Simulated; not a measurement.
Property card for SiOs

SiOs:
```xyz
2
Lattice="2.9361 0.0000 0.0000 0.0000 2.9361 0.0000 0.0000 0.0000 2.9361" Properties=species:S:1:pos:R:3 pbc="T T T"
Si     1.4681     1.4681     1.4681
Os     0.0000     0.0000     0.0000
```

Space group Pm-3m (No. 221), CsCl type; conventional cell a = b = c = 2.936 Å, α = β = γ = 90.00°.

Method: r²SCAN in a plane-wave PAW code. The cell and atoms are relaxed at this level. Other levels are named where they apply.

**Cell and energy**

| Property | Value |
|---|---|
| Volume per atom | 12.66 Å³ |
| Density | 14.32 g/cm³ |
| Formation energy from the elements (no fitted shifts) | -0.34 eV/atom |

**Electronic structure**

| Quantity | Result |
|---|---|
| Electronic character | metallic (no gap) |
| Density of states at the Fermi level | 0.11 states/eV per atom (mean over ±0.08 eV) |
| Gap with spin–orbit coupling | none (metallic) |

**Mechanics**

| Quantity | Value |
|---|---|
| Bulk modulus (Birch–Murnaghan fit) | 315 GPa |
| Pressure derivative B′ | 4.8 |

**Charges**

| Item | Value |
|---|---|
| Bader charges | Si +1.08, Os -1.08 e |

The first step of the workflow began from a Materials Project structure, measured or hypothetical; the Crystallography Open Database copy checked does not list it. COD files the formula under space group No. 198, so this cell is another polymorph or a model. Its standing as an ambient phase is unchecked. Symmetry was held in the r²SCAN relaxation; its stability against distortions is not shown here. No spin polarisation was allowed. The references are the lowest solids computed at this level, not always the standard phases. Spin–orbit coupling is left out wherever it is not named.

Potentials: the earlier of the program's two PAW sets.
